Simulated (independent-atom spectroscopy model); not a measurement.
## X-ray reflectivity of WO₃ / VO₂ / NbN / Cr / Al₂O₃

Simulated: specular X-ray reflectivity by Parratt recursion with Névot-Croce roughness and Henke factors; no beam divergence or background; θ is the grazing angle of incidence, not 2θ. Photon energy 8047.8 eV; layers from the top.

```
layer  density (g/cm³)  thickness (nm)  roughness of its top (nm)
  WO₃             6.77            45.2                       0.77
  VO₂             4.34            3.24                       0.18
  NbN             8.17            2.92                       0.19
   Cr             6.65            11.4                       0.62
Al₂O₃             3.95       substrate                       0.46
```

(θ (°), log₁₀ R): (0.070, -0.01), (0.090, -0.02), (0.110, -0.02), (0.130, -0.02), (0.150, -0.03), (0.170, -0.03), (0.190, -0.04), (0.210, -0.04), (0.230, -0.05), (0.250, -0.06), (0.270, -0.07), (0.290, -0.09), (0.310, -0.13), (0.330, -0.22), (0.350, -0.48), (0.370, -0.91), (0.390, -0.82), (0.410, -1.45), (0.430, -1.03), (0.450, -1.58), (0.470, -1.71), (0.490, -1.48), (0.510, -1.55), (0.530, -2.51), (0.550, -1.81), (0.570, -1.50), (0.590, -2.05), (0.610, -2.62), (0.630, -1.75), (0.650, -1.89), (0.670, -2.97), (0.690, -2.68), (0.710, -2.19), (0.730, -2.24), (0.750, -2.74), (0.770, -3.83), (0.790, -2.40), (0.810, -2.22), (0.830, -2.66), (0.850, -3.44), (0.870, -2.50), (0.890, -2.43), (0.910, -3.00), (0.930, -4.03), (0.950, -2.97), (0.970, -2.92), (0.990, -3.26), (1.010, -4.05), (1.030, -4.02), (1.050, -3.23)

The reflectivity stays below one half from 0.35° on. Away from its ends the grid shows 10 minima deeper than 0.02 in log₁₀ R, and log₁₀ R is -3.2 at 1.05°. Above the critical angle this step would barely resolve the fastest fringes.
